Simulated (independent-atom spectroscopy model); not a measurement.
# NbRu: electron backscattering and penetration

Material: NbRu, density 9.979 g/cm³ (from a cell in the Crystallography Open Database). Monte Carlo simulation with 6000 electron tracks, free-atom Dirac elastic cross sections and the Joy-Luo stopping power; no straggling, secondaries or channelling.

Beam tilt 0° from the normal.

```csv
beam (keV),backscatter coefficient,mean exit energy / beam energy,depth holding 99 % of tracks (nm),median deposition depth (nm),radius holding 90 % of exits (nm)
2,0.37,0.71,30,8.3,13
10,0.36,0.72,310,92,160
20,0.37,0.72,920,280,520
```

Run: 1.3 s of CPU time on 1 thread of Intel(R) Xeon(R) Processor @ 2.60GHz (shared host), peak memory 0.87 GiB.
